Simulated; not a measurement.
TiAl:
Space group P-6m2 (No. 187); a = b = 2.812 Å, c = 4.591 Å, α = β = 90.00°, γ = 120.00°

```csv
atom,site,symmetry,x,y,z
Ti,1a,-6m2,0.0000,0.0000,0.0000
Al,1d,-6m2,0.3333,0.6667,0.5000
```

Relaxed with LDA.

Q: Which orbitals make up the states near the Fermi level in plane-wave PAW LDA?

A: Within 0.5 eV of the Fermi level: Ti 3d 69 %, Al 3p 18 %. Projections are on Löwdin-orthogonalised atomic valence shells; empty p or d shells of many metals are not among them.

Q: Tabulate the density of states.

A: States/eV per cell of 2 atoms, in 0.25 eV bins, energy from the Fermi level.

| E (eV) | total | Ti 3d | Al 3p | Al 3s |
|---|---|---|---|---|
| -7.85 | 0.31 | 0.01 | 0.10 | 0.15 |
| -7.60 | 0.31 | 0.01 | 0.12 | 0.13 |
| -7.35 | 0.32 | 0.02 | 0.13 | 0.13 |
| -7.10 | 0.32 | 0.02 | 0.14 | 0.12 |
| -6.85 | 0.32 | 0.02 | 0.14 | 0.12 |
| -6.60 | 0.32 | 0.02 | 0.15 | 0.11 |
| -6.35 | 0.33 | 0.03 | 0.15 | 0.11 |
| -6.10 | 0.33 | 0.03 | 0.16 | 0.11 |
| -5.85 | 0.34 | 0.03 | 0.16 | 0.11 |
| -5.60 | 0.34 | 0.04 | 0.16 | 0.11 |
| -5.35 | 0.35 | 0.04 | 0.17 | 0.11 |
| -5.10 | 0.40 | 0.05 | 0.19 | 0.11 |
| -4.85 | 0.43 | 0.06 | 0.21 | 0.11 |
| -4.60 | 0.46 | 0.07 | 0.22 | 0.11 |
| -4.35 | 0.50 | 0.08 | 0.24 | 0.11 |
| -4.10 | 0.55 | 0.10 | 0.26 | 0.11 |
| -3.85 | 0.66 | 0.14 | 0.30 | 0.13 |
| -3.60 | 0.58 | 0.12 | 0.27 | 0.10 |
| -3.35 | 0.51 | 0.10 | 0.25 | 0.07 |
| -3.10 | 0.52 | 0.11 | 0.24 | 0.07 |
| -2.85 | 0.66 | 0.16 | 0.29 | 0.10 |
| -2.60 | 0.83 | 0.23 | 0.34 | 0.12 |
| -2.35 | 1.14 | 0.40 | 0.45 | 0.13 |
| -2.10 | 1.35 | 0.57 | 0.49 | 0.12 |
| -1.85 | 1.52 | 0.71 | 0.57 | 0.10 |
| -1.60 | 1.38 | 0.75 | 0.45 | 0.08 |
| -1.35 | 1.29 | 0.78 | 0.35 | 0.06 |
| -1.10 | 1.72 | 1.15 | 0.38 | 0.08 |
| -0.85 | 2.37 | 1.66 | 0.46 | 0.10 |
| -0.60 | 2.13 | 1.50 | 0.41 | 0.09 |
| -0.35 | 2.07 | 1.42 | 0.41 | 0.09 |
| -0.10 | 2.81 | 1.85 | 0.55 | 0.12 |
| 0.15 | 1.86 | 1.27 | 0.33 | 0.07 |
| 0.40 | 1.34 | 1.05 | 0.17 | 0.03 |
| 0.65 | 1.03 | 0.90 | 0.07 | 0.01 |
| 0.90 | 1.02 | 0.91 | 0.06 | 0.01 |
| 1.15 | 1.63 | 1.42 | 0.09 | 0.02 |
| 1.40 | 1.72 | 1.48 | 0.11 | 0.02 |
| 1.65 | 1.65 | 1.43 | 0.12 | 0.02 |
| 1.90 | 1.92 | 1.69 | 0.14 | 0.02 |
| 2.15 | 2.46 | 2.19 | 0.18 | 0.02 |
| 2.40 | 2.17 | 1.85 | 0.21 | 0.02 |
| 2.65 | 2.63 | 2.24 | 0.24 | 0.04 |
| 2.90 | 1.97 | 1.59 | 0.23 | 0.05 |
| 3.15 | 1.95 | 1.29 | 0.37 | 0.16 |
| 3.40 | 1.96 | 1.23 | 0.37 | 0.23 |
| 3.65 | 1.34 | 0.82 | 0.24 | 0.17 |
| 3.90 | 0.94 | 0.55 | 0.18 | 0.12 |
| 4.15 | 1.24 | 0.69 | 0.21 | 0.18 |
| 4.40 | 1.57 | 0.72 | 0.34 | 0.23 |
| 4.65 | 1.87 | 0.76 | 0.53 | 0.23 |

The workflow started from a Materials Project entry (that database holds measured and hypothetical structures alike); the Crystallography Open Database copy checked does not list it. With Ti and Al taken as one species the cell has the higher symmetry P6_3/mmc, so it may be an ordered model of a mixed-site phase. It is not the phase usual at ambient conditions (space group No. 123). Symmetry was held in the LDA relaxation; its stability against distortions is not shown here. No spin polarisation was allowed. Axis ratios of metals converge slowly with the k-mesh, so a and c are less sure than the volume.

Potentials: the earlier of the program's two PAW sets. The files were generated under PBE; for other functionals the program regenerates the frozen cores, and for LDA and PBEsol the local potential too.
